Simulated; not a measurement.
Input file for the program:

Input:
```yaml
crystal:
  lattice:
    - [2.7010448339, 0.0, 0.0]
    - [0.0, 2.7010448339, 0.0]
    - [0.0, 0.0, 2.7010448339]
  atoms:
    - { symbol: Al, position: [0.0, 0.0, 0.0] }
kpoints:
  mp_grid: { grid: [32, 32, 32] }
hamiltonian:
  xc: pbesol
  pseudopotentials: { paw: { folder: ./paw }, kind: paw }
scf:
  occupations: { method: fermi_dirac, width: 0.1 }
elastic: { mode: relaxed_ion, stencil: two_point, amplitude: 0.005, f_tol: 0.0005 }
```

Output (shortened):

```
Pseudopotential: Al, paw, valence charge 3
Functional definition: PBEsol
Crystal: 1 atoms, lattice volume = 19.706 Å³
Basis set: ecut = 420 eV, 389 PW (Γ), exchange–correlation on 40×40×40 points (8 copies of the dense FFT grid, shifted against one another)
Bands: 6, of which v1, the nominal top of the filled ones, is band 2 counted from 1 (1 counted from 0)
Symmetry: 48 space group operations
Space group: Pm-3m (ITA 221), of the structure as read, at distance tolerance 2.7e-5 Å
k-points: 969 of 32768
SCF iter   1: F=—  HF=-524.180247 eV  |F-HF|=—  |Δ(HF+E_count)|=         —  Δρ=1.53e-2  dr2=4.70e-2  ethr=3.10e-3  ⟨swp⟩=4.7  Hψ=52697  notcnv=0
preconditioner: auto → none
SCF iter   2: F=—  HF=-524.160848 eV  |F-HF|=—  |Δ(HF+E_count)|=   1.94e-2  Δρ=7.45e-3  dr2=1.04e-2  ethr=1.57e-3  ⟨swp⟩=1.0  Hψ=13566  notcnv=0
SCF iter   3: F=—  HF=-524.153927 eV  |F-HF|=—  |Δ(HF+E_count)|=   6.92e-3  Δρ=2.84e-4  dr2=1.81e-5  ethr=3.47e-4  ⟨swp⟩=1.0  Hψ=6137  notcnv=0  defer=30
SCF iter   4: F=—  HF=-524.153911 eV  |F-HF|=—  |Δ(HF+E_count)|=   1.58e-5  Δρ=2.50e-5  dr2=1.44e-7  ethr=6.05e-7  ⟨swp⟩=2.1  Hψ=7475  notcnv=0  defer=30
SCF iter   5: F=—  HF=-524.153911 eV  |F-HF|=—  |Δ(HF+E_count)|=   1.88e-8  Δρ=4.64e-6  dr2=1.97e-9  ethr=4.81e-9  ⟨swp⟩=2.0  Hψ=7608  notcnv=0  defer=30
SCF iter   6: F=—  HF=-524.153911 eV  |F-HF|=—  |Δ(HF+E_count)|=  7.43e-10  Δρ=2.60e-7  dr2=2.08e-11  ethr=6.56e-11  ⟨swp⟩=1.1  Hψ=6164  notcnv=0  defer=30
SCF iter   7: F=-524.153911 eV  HF=-524.153911 eV  |F-HF|=1.14e-13  |Δ(HF+E_count)|=  1.05e-11  Δρ=9.27e-9  dr2=1.43e-14  ethr=1.00e-12  ⟨swp⟩=3.2  Hψ=20363  notcnv=0
the search or the solves at the SCF's close seem to have found levels that the self-consistency loop had missed (the run counts 1) …
SCF 1 converged in 7 iterations: F = -524.153911 eV  dr2 = 1.43e-14
Crystal: 1 atoms, lattice volume = 19.607 Å³
Symmetry: 16 space group operations
k-points: 2601 of 32768
iter 1 solved again at ethr=1.83e-6 eV; its pass at ethr=3.10e-3 eV (dr2=5.49e-5 eV) is discarded
SCF iter   1: F=—  HF=-524.153684 eV  |F-HF|=—  |Δ(HF+E_count)|=         —  Δρ=4.30e-4  dr2=5.49e-5  ethr=1.83e-6  ⟨swp⟩=1.0  Hψ=149848  notcnv=0  defer=31
preconditioner: auto → none
SCF iter   2: F=—  HF=-524.153653 eV  |F-HF|=—  |Δ(HF+E_count)|=   3.15e-5  Δρ=1.37e-4  dr2=5.37e-6  ethr=1.83e-6  ⟨swp⟩=1.0  Hψ=16257  notcnv=0  defer=31
SCF iter   3: F=—  HF=-524.153650 eV  |F-HF|=—  |Δ(HF+E_count)|=   2.25e-6  Δρ=9.41e-6  dr2=1.40e-8  ethr=1.79e-7  ⟨swp⟩=1.5  Hψ=18262  notcnv=0  defer=31
SCF iter   4: F=—  HF=-524.153650 eV  |F-HF|=—  |Δ(HF+E_count)|=   4.71e-8  Δρ=1.16e-6  dr2=3.82e-10  ethr=4.66e-10  ⟨swp⟩=2.0  Hψ=19957  notcnv=0  defer=31
SCF iter   5: F=—  HF=-524.153650 eV  |F-HF|=—  |Δ(HF+E_count)|=  1.30e-10  Δρ=6.08e-8  dr2=5.58e-13  ethr=1.27e-11  ⟨swp⟩=1.1  Hψ=16513  notcnv=0  defer=31
SCF iter   6: F=-524.153650 eV  HF=-524.153650 eV  |F-HF|=2.27e-13  |Δ(HF+E_count)|=  4.55e-13  Δρ=6.03e-9  dr2=7.58e-15  ethr=1.00e-12  ⟨swp⟩=3.9  Hψ=35679  notcnv=0
SCF 2 converged in 6 iterations: F = -524.153650 eV  dr2 = 7.58e-15
Crystal: 1 atoms, lattice volume = 19.804 Å³
iter 1 solved again at ethr=8.72e-10 eV; its pass at ethr=3.10e-3 eV (dr2=2.62e-8 eV) is discarded
SCF iter   1: F=—  HF=-524.153713 eV  |F-HF|=—  |Δ(HF+E_count)|=         —  Δρ=9.68e-6  dr2=2.61e-8  ethr=8.72e-10  ⟨swp⟩=2.0  Hψ=152978  notcnv=0  defer=31
preconditioner: auto → none
SCF iter   2: F=—  HF=-524.153702 eV  |F-HF|=—  |Δ(HF+E_count)|=   1.12e-5  Δρ=3.27e-6  dr2=2.63e-9  ethr=8.71e-10  ⟨swp⟩=2.2  Hψ=20255  notcnv=0  defer=31
SCF iter   3: F=—  HF=-524.153702 eV  |F-HF|=—  |Δ(HF+E_count)|=   1.48e-9  Δρ=3.98e-7  dr2=1.27e-11  ethr=8.77e-11  ⟨swp⟩=1.2  Hψ=17172  notcnv=0  defer=31
SCF iter   4: F=—  HF=-524.153702 eV  |F-HF|=—  |Δ(HF+E_count)|=  1.40e-11  Δρ=6.90e-8  dr2=3.76e-13  ethr=4.25e-13 (applied; sched 1.00e-12)  ⟨swp⟩=1.9  Hψ=19123  notcnv=0  defer=42
SCF iter   5: F=-524.153702 eV  HF=-524.153702 eV  |F-HF|=0.00e0  |Δ(HF+E_count)|=  5.68e-13  Δρ=7.27e-9  dr2=8.64e-15  ethr=1.00e-12  ⟨swp⟩=3.7  Hψ=34017  notcnv=0
SCF 3 converged in 5 iterations: F = -524.153702 eV  dr2 = 8.64e-15
Crystal: 1 atoms, lattice volume = 19.706 Å³
Symmetry: 8 space group operations
k-points: 4641 of 32768
iter 1 solved again at ethr=1.87e-7 eV; its pass at ethr=3.10e-3 eV (dr2=5.62e-6 eV) is discarded
SCF iter   1: F=—  HF=-524.153955 eV  |F-HF|=—  |Δ(HF+E_count)|=         —  Δρ=1.96e-4  dr2=5.95e-6  ethr=1.87e-7  ⟨swp⟩=1.7  Hψ=271215  notcnv=0  defer=59
preconditioner: auto → none
SCF iter   2: F=—  HF=-524.153943 eV  |F-HF|=—  |Δ(HF+E_count)|=   1.17e-5  Δρ=9.75e-5  dr2=1.47e-6  ethr=1.87e-7  ⟨swp⟩=1.0  Hψ=28774  notcnv=0  defer=59
SCF iter   3: F=—  HF=-524.153943 eV  |F-HF|=—  |Δ(HF+E_count)|=   8.69e-8  Δρ=5.68e-7  dr2=3.87e-11  ethr=4.91e-8  ⟨swp⟩=1.0  Hψ=28774  notcnv=0  defer=59
SCF iter   4: F=—  HF=-524.153943 eV  |F-HF|=—  |Δ(HF+E_count)|=   2.02e-7  Δρ=1.36e-7  dr2=1.50e-12  ethr=1.00e-12  ⟨swp⟩=4.9  Hψ=71324  notcnv=0
SCF iter   5: F=-524.153943 eV  HF=-524.153943 eV  |F-HF|=2.27e-13  |Δ(HF+E_count)|=  1.14e-12  Δρ=1.44e-8  dr2=1.61e-14  ethr=1.00e-12  ⟨swp⟩=3.9  Hψ=63162  notcnv=0
SCF 4 converged in 5 iterations: F = -524.153943 eV  dr2 = 1.61e-14
Crystal: 1 atoms, lattice volume = 19.706 Å³
iter 1 solved again at ethr=2.10e-11 eV; its pass at ethr=3.10e-3 eV (dr2=6.29e-10 eV) is discarded
SCF iter   1: F=—  HF=-524.153955 eV  |F-HF|=—  |Δ(HF+E_count)|=         —  Δρ=1.69e-6  dr2=6.52e-10  ethr=2.10e-11  ⟨swp⟩=1.9  Hψ=272972  notcnv=0  defer=57
preconditioner: auto → none
SCF iter   2: F=—  HF=-524.153943 eV  |F-HF|=—  |Δ(HF+E_count)|=   1.17e-5  Δρ=7.93e-7  dr2=1.47e-10  ethr=2.10e-11  ⟨swp⟩=2.0  Hψ=36770  notcnv=0  defer=57
SCF iter   3: F=—  HF=-524.153943 eV  |F-HF|=—  |Δ(HF+E_count)|=  4.32e-11  Δρ=5.98e-8  dr2=4.52e-13  ethr=4.89e-12  ⟨swp⟩=1.1  Hψ=29449  notcnv=0  defer=57
SCF iter   4: F=-524.153943 eV  HF=-524.153943 eV  |F-HF|=1.14e-13  |Δ(HF+E_count)|=  1.14e-13  Δρ=1.94e-8  dr2=4.40e-14  ethr=1.00e-12  ⟨swp⟩=3.8  Hψ=62410  notcnv=0
SCF 5 converged in 4 iterations: F = -524.153943 eV  dr2 = 4.40e-14
SCF converged after 7 iterations
Free energy (F): -524.153911 eV
Harris-Foulkes:  -524.153911 eV  (|F-HF|=1.14e-13)
Internal energy: -524.137451 eV  (E = F + TS)
E sigma→0 (E₀):  -524.145681 eV
Entropy (-TS):   -0.016459 eV (-16.459 meV/atom)
Fermi energy:    5.724054 eV
--- Per-component energies (eV) ---
  E_band       = 5.926077
  E_kinetic    = 20.948811
  E_local      = 5.260272  (includes V_loc(G=0)·N_el)
  E_nonlocal   = 10.585079
  E_hartree    = 0.407447
  E_xc         = -36.513660
  E_vxc        = -28.161615  (∫ρ·V_xc dr)
  E_paw        = -456.777414  (= ΣΔE_a)
  E_vpaw       = -3.521363  (= ΣTr[D̂ρ^β])
  E_aug_tail   = -0.000002  (compensation charges beyond the density's cutoff)
  E_ewald      = -68.067123
  E_core_change = 0.019139  (= ΣΔE_core)
  E_smearing   = -0.016459  (= −TS)
  E_closure    = 0.000000  (closes the sum)
  Σ components = -524.153911   (vs F -524.153911, Δ=0.00e0)
  [band-id]    e_kinetic+e_local+e_nonlocal+2·e_hartree+e_vxc+e_vpaw+e_augmentation_tail = 5.926077   (vs E_band 5.926077, Δ=-1.08e-7)
--- Forces (eV/Å), atoms counted from 1 ---
  atom   1  Al     0.00000000     0.00000000     0.00000000
  max |Σ_I F_I| component: 0.0 eV/Å
--- Stress (GPa, compression-positive) ---
        0.035272       0.000000       0.000000
        0.000000       0.035272       0.000000
        0.000000       0.000000       0.035272
  P = ⅓ Tr σ = 0.0353 GPa (0.353 kbar)
--- Band table (eV; the first three rows and the last of 969) ---
  k-point 0: bands = ["-3.9351", "13.7414", "13.7414", "15.0169", "15.0169", "15.0169"]
  k-point 1: bands = ["-3.9155", "13.2523", "13.7578", "15.0332", "15.0332", "15.4678"]
  k-point 2: bands = ["-3.8568", "12.3997", "13.8070", "15.0822", "15.0822", "16.2023"]
  k-point 968: bands = ["8.6818", "8.6818", "8.6818", "11.2987", "11.2987", "11.2987"]
--- Elastic constants: 2 strain directions × 2 members + reference (group order 48) ---
  dense FFT box of the reference and of every strained cell: 20×20×20
  strains applied: 11, 23; error gains: componentwise 1.00 (the most a stress slope's error grows in a printed constant), spectral 1.73 (1 for all six strains …
  C = ∂σ_k/∂η_j (tension-positive GPa; Voigt order 11 22 33 23 13 12):
       152.560     15.208     15.208      0.000      0.000      0.000
        15.208    152.560     15.208      0.000      0.000      0.000
        15.208     15.208    152.560      0.000      0.000      0.000
         0.000      0.000      0.000    -21.048      0.000      0.000
         0.000      0.000      0.000      0.000    -21.048      0.000
         0.000      0.000      0.000      0.000      0.000    -21.048
  reference stress σ⁰ (GPa):     -0.035     -0.035     -0.035      0.000      0.000      0.000
  C* (energy form; C + prestress term) asymmetry max|C*_kj − C*_jk| = 1.599e-14 GPa — a small one proves nothing (zero by symmetry where the batch's group is …
  moduli (Voigt/Reuss/Hill, GPa): K = 60.99/60.99/60.99   G = 14.84/-44.09/-14.62   E = -47.68   ν = 0.630
  mechanically stable: NO (min eigenvalue of sym C = -21.05 GPa)
  where every solve meets its electron count the energy-path curvature estimates C_jj along a normal strain and C_jj − ¼(σ⁰_aa + σ⁰_bb) along a shear (ab), of …
  strain η (Voigt 11):  stress-route row diagonal C_11 = 152.56 GPa, energy-path curvature d²(F+E_count+ΔE)/dδ²/Ω₀ = 152.55 GPa
         δ    σ_11 (GPa)             F (eV)   n_scf  n_hpsi   n_pw
    -5.000e-3      -0.8171        -524.1536504       6  287572    397   relax 0 steps, max|allowed force component| 0.00e0 eV/Å
     5.000e-3       0.7085        -524.1537018       5  274631    402   relax 0 steps, max|allowed force component| 0.00e0 eV/Å
  strain η (Voigt 23):  stress-route row diagonal C_44 = -21.05 GPa, energy-path curvature d²(F+E_count+ΔE)/dδ²/Ω₀ = -21.03 GPa
         δ    σ_23 (GPa)             F (eV)   n_scf  n_hpsi   n_pw
    -5.000e-3       0.1052        -524.1539429       5  518709    402   relax 0 steps, max|allowed force component| 0.00e0 eV/Å
     5.000e-3      -0.1052        -524.1539429       4  457053    402   relax 0 steps, max|allowed force component| 0.00e0 eV/Å
```

Cost: roughly 120 core-seconds on shared cores.

The start of the workflow was typed in or built on a structure type; neither database checked (COD, Materials Project) lists it. It is not the phase usual at ambient conditions (space group No. 225). The cell was relaxed with PBEsol under the symmetry of its start. At this level the phase is mechanically unstable. As this level gives no gap, shear constants depend on the k-mesh and smearing (Fermi–Dirac, 0.1 eV here).

Potentials: the earlier of the program's two PAW sets. The files were generated under PBE; for other functionals the program regenerates the frozen cores, and for LDA and PBEsol the local potential too.

The program is a plane-wave DFT code.
